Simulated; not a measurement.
Li2Se (anti-fluorite, Fm-3m) under volume change, plane-wave PAW HSE06, scaled uniformly.

```
V (Å³/atom)  E − E(relaxed) (meV/atom)  P (GPa)  gap on the k-mesh (eV)
-----------  -------------------------  -------  ----------------------
16.129                            18.6     4.05                    3.72
16.660                             7.9     2.50                    3.75
17.192                             1.9     1.16                    3.78
17.724                             0.0     0.00                    3.81
18.256                             1.7    -0.99                    3.83
18.787                             6.5    -1.85                    3.85
19.319                            13.9    -2.60                    3.86
```

Task: What does a third-order Birch–Murnaghan fit give for V₀, B₀ and B′?

Result: V₀ = 17.73 Å³/atom, B₀ = 35.7 GPa, B′ = 3.9.

Task: How does the gap respond to pressure near equilibrium?

Result: dE_g/d ln V ≈ 0.8 eV, so dE_g/dP = −(dE_g/d ln V)/B₀ ≈ -22 meV/GPa (for the gap sampled on this mesh).

The cell was relaxed with HSE06 under the symmetry of its start. Spin–orbit coupling is left out wherever it is not named.

Potentials: the later of the program's two PAW sets.
